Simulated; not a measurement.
In LDA in a plane-wave PAW code, MgSnN₂ in the orthorhombic phase (Pna2_1; Mg on 4a, Sn on 4a, N on 4a, N on 4a) relaxes to a = 5.859 Å, b = 6.815 Å, c = 5.427 Å. Mg has 4 nearest neighbours from 2.07 Å (tetrahedral); Sn has 4 nearest neighbours from 2.05 Å (tetrahedral); N on 4a has 4 nearest neighbours from 2.05 Å (tetrahedral); N on 4a has 4 nearest neighbours from 2.05 Å (tetrahedral). Against the elements it lies at -0.57 eV/atom, with no fitted shifts.

It is gapped at this level: 1.26 eV (direct). The valence maximum lies at Γ and the conduction minimum at Γ. The electron mass is 0.15, 0.17, 0.17 mₑ (principal values). The hole mass is 0.14, 4.4, 6.5 mₑ (principal values).

An equation-of-state fit gives a bulk modulus of 135 GPa. The elastic constants imply a Debye temperature near 485 K. Without the LO–TO term the highest mode at Γ lies at 670 cm⁻¹.

The cell was relaxed with LDA under the symmetry of its start. The references are the lowest solids computed at this level, not always the standard phases (solids in place of the gases). Spin–orbit coupling is left out wherever it is not named.

Potentials: the later of the program's two PAW sets.
